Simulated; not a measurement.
Band gap from PBEsol minus that from HSE06 (eV), each on its own relaxed cell (plane waves, PAW; no spin–orbit coupling, no Hubbard U), over 36 phases of the class «halides»: what sign and size do you expect?

Mean -1.64 eV, median -1.44 eV, mean absolute 1.64 eV; eight in ten lie between -2.49 and -1.04 eV, and 0 % are above zero.

Some cases that may be named, with their rank among the 36 from the lowest: MnF2, rutile -2.77 eV (rank 1); KMgF3, cubic perovskite -2.34 eV (rank 7); NaCl, rock salt -1.44 eV (rank 18); Cs2AgBiBr6, Fm-3m (Bi on 4a, Ag on 4b, Cs on 8c, Br on 24e) -1.12 eV (rank 30); CsPbCl3, cubic perovskite -1.03 eV (rank 33); CsPbBr3, cubic perovskite -0.91 eV (rank 35).

The phases are those computed here (of each formula those with measured values and the lowest at some level), not a balanced benchmark, and neither functional is the truth. Pairs that end in unlike spin orders or unlike minima (c/a over 6 % apart, 30 % for weakly bound crystals), magnets with 4f shells, solids of gases and phases set aside for tests are left out.

1 of the phases carry moments, in the orders computed and without U.

Spin orders computed, not proven ground states: MnF2, rutile with PBEsol antiferromagnetic; MnF2, rutile with HSE06 antiferromagnetic. Not the usual ambient phase: CsPbCl3, cubic perovskite; CsPbBr3, cubic perovskite. All cells were relaxed under the symmetry of their starts (and spin orders); stability against distortions was not tested throughout. Cells of antiferromagnets are given as chemical subcells. Named crystals with no word on spin ran without spin polarisation. No Hubbard U is applied. Spin–orbit coupling is left out wherever it is not named.

Potentials: the later of the program's two PAW sets.

The program is a plane-wave DFT code.
